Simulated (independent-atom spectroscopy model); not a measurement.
**Simulated characterisation of Lu₂InPd₂**

Density 10.884 g/cm³ (from a DFT-relaxed cell); formula mass 678 g/mol; mass fractions Lu 51.6 %, In 16.9 %, Pd 31.4 %.

**Ion backscattering.** Calculated for a thin film: kinematic factor at the mean atomic weight, Rutherford cross section in the laboratory frame with L'Ecuyer screening, area = atoms × cross section. Energy loss, isotope splitting and nuclear resonances are left out, resolution is ideal, and atoms about as light as the ion give no peak.

Conditions: 1 MeV ⁴He ions, scattering angle 120°.

```csv
energy (keV),assignment,relative intensity,kinematic factor,cross section (b/sr)
893,Pd,42.5,0.8932,19.1
901,In,24.1,0.9007,21.7
934,Lu,100.0,0.9337,45.1
```

**Neutron scattering length density.** Computed from tabulated neutron scattering lengths and cross sections; absorption goes as the wavelength, and magnetic scattering is left out. The compound holds a resonant absorber, so the scattering length and the 1/v rule are uncertain.

Wavelength 1.798 Å.

- Scattering length density: 2.93 × 10⁻⁶ Å⁻²
- Critical q: 0.0121 Å⁻¹
- Absorption coefficient: 3.44 cm⁻¹
- Incoherent coefficient: 0.0206 cm⁻¹
- N × coherent cross section (no crystal structure): 0.231 cm⁻¹
- 1/e length, absorption and incoherent: 2.89 mm
- X-ray scattering length density at Cu Kα (rₑNΣf₁, Henke): 73.6 × 10⁻⁶ Å⁻²
